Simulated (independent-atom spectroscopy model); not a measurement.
**X-ray reflectivity of LiF / SiC**

Model calculation of the specular X-ray reflectivity by Parratt recursion with Névot-Croce roughness and Henke factors; no beam divergence or background; θ is the grazing angle of incidence, not 2θ. Photon energy 6930.3 eV; layers from the top.

```
layer  density (g/cm³)  thickness (nm)  roughness of its top (nm)
  LiF             2.57            14.5                       0.31
  SiC             3.21       substrate                       0.61
```

```csv
θ (°),log₁₀ R
0.1,0.00
0.15,0.00
0.2,-0.01
0.25,-0.01
0.3,-0.24
0.35,-1.58
0.4,-1.45
0.45,-1.66
0.5,-2.05
0.55,-2.60
0.6,-3.01
0.65,-2.84
0.7,-2.71
0.75,-2.76
0.8,-2.94
0.85,-3.26
0.9,-3.65
0.95,-3.74
1,-3.58
1.05,-3.49
1.1,-3.53
1.15,-3.70
1.2,-3.97
1.25,-4.26
1.3,-4.28
1.35,-4.14
1.4,-4.07
1.45,-4.11
1.5,-4.26
1.55,-4.49
1.6,-4.70
1.65,-4.72
1.7,-4.62
1.75,-4.57
1.8,-4.60
1.85,-4.73
1.9,-4.92
1.95,-5.08
2,-5.10
2.05,-5.04
```

The reflectivity stays below one half from 0.35° on. Away from its ends the grid shows 6 minima deeper than 0.02 in log₁₀ R, and log₁₀ R is -5.0 at 2.05°.
